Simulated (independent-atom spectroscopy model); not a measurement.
# Angle-resolved photoemission from 2.9 nm Cu on Si

Calculated: angle-resolved photoelectron peak ratio of a uniform film on a substrate, with effective attenuation lengths from TPP-2M inelastic mean free paths (nominal band gaps) corrected for elastic scattering by the single-scattering albedo, Dirac-Hartree-Slater cross sections, magic-angle geometry in the dipole approximation. Angles are from the surface normal. Film Cu (8.21 g/cm³) on Si (2.33 g/cm³), photon energy 5414.7 eV, peaks Cu 2s (film) and Si 1s (substrate).

Attenuation lengths: 4.60 nm for the film peak in the film, 3.89 nm for the substrate peak in the film and 6.42 nm in the substrate.

The ratio is R = R∞·[1 − exp(−d/(L_f cos θ))]/exp(−d/(L_s cos θ)), with L_f and L_s the first two lengths and R∞ = 0.8130 the ratio of the bulk signals, which holds the third.

```tsv
emission angle (°)	film/substrate ratio
0	0.802
10	0.820
20	0.879
30	0.995
40	1.21
45	1.38
50	1.62
55	1.99
```
